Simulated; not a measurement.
According to DFT-PBE with PAW potentials, LaAsO$_{4}$ in the monoclinic phase (P2_1/c; Pearson symbol mP24) relaxes to a = 6.839 Å, b = 7.299 Å, c = 8.504 Å, β = 126.1°. As has 4 nearest neighbours from 1.71 Å (tetrahedral). Its formation energy from the elements is -2.35 eV/atom, with no fitted shifts.

The Kohn–Sham gap is 4.16 eV (indirect).

The first step of the workflow began from a Materials Project structure, measured or hypothetical; the Crystallography Open Database copy checked does not list it. Whether it is the stable phase at ambient conditions was not checked. The cell was relaxed with PBE under the symmetry of its start; whether a distortion lowers the energy is not shown. The references are the lowest solids computed at this level, not always the standard phases (solids in place of the gases). Scalar-relativistic: spin–orbit coupling is off unless named, which matters more the heavier the elements.

Potentials: the later of the program's two PAW sets.
